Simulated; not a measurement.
B6P:
```yaml
crystal:
  lattice:
    - [2.98999, 1.72627, 3.94280]
    - [-2.98999, 1.72627, 3.94280]
    - [0.00000, -3.45254, 3.94280]
  atoms:
    - { symbol: B, position: [0.18390, 0.71752, 0.18390] }
    - { symbol: B, position: [0.81610, 0.28248, 0.81610] }
    - { symbol: B, position: [0.18390, 0.18390, 0.71752] }
    - { symbol: B, position: [0.81610, 0.81610, 0.28248] }
    - { symbol: B, position: [0.71752, 0.18390, 0.18390] }
    - { symbol: B, position: [0.28248, 0.81610, 0.81610] }
    - { symbol: B, position: [0.01279, 0.32656, 0.01279] }
    - { symbol: B, position: [0.98721, 0.67344, 0.98721] }
    - { symbol: B, position: [0.01279, 0.01279, 0.32656] }
    - { symbol: B, position: [0.98721, 0.98721, 0.67344] }
    - { symbol: B, position: [0.32656, 0.01279, 0.01279] }
    - { symbol: B, position: [0.67344, 0.98721, 0.98721] }
    - { symbol: P, position: [0.40513, 0.40513, 0.40513] }
    - { symbol: P, position: [0.59487, 0.59487, 0.59487] }
```

Relaxed with r²SCAN. Special points in fractions of this cell's reciprocal vectors: Γ (0.000, 0.000, 0.000); T (0.500, 0.500, 0.500); H2 (0.706, 0.294, 0.500); H0 (0.500, -0.294, 0.294); L (0.500, 0.000, 0.000); S0 (0.397, -0.397, 0.000); S2 (0.603, 0.000, 0.397); F (0.500, 0.000, 0.500).

Question: List the band energies nearest the valence-band maximum at these points for the unnamed program at the r²SCAN level (PAW).

Answer: In eV from the valence-band maximum; about four levels below and three above (degenerate sets whole), none deeper than 8.9 eV; points with the same levels are listed once.

```tsv
k	below	above
Γ	-0.46 -0.46 -0.07 -0.07	4.68 4.75 4.75
T	-1.20 -1.20 -0.83 -0.83 0.00	3.24 3.98 4.08
H2	-1.68 -1.46 -1.43 -0.75	3.84 4.05 4.87
L	-1.79 -1.41 -1.38 -0.07	2.67 4.13 4.53
S0	-1.84 -1.72 -0.97 -0.39	3.56 4.00 4.69
F	-1.75 -1.50 -0.79 -0.41	3.56 4.62 4.83
```

Space group R-3m. The workflow started from a Materials Project entry (that database holds measured and hypothetical structures alike); the Crystallography Open Database copy checked does not list it. Its standing as an ambient phase is unchecked. The r²SCAN relaxation kept the symmetry of its start; whether a distortion lowers the energy is not shown.

Potentials: the later of the program's two PAW sets.
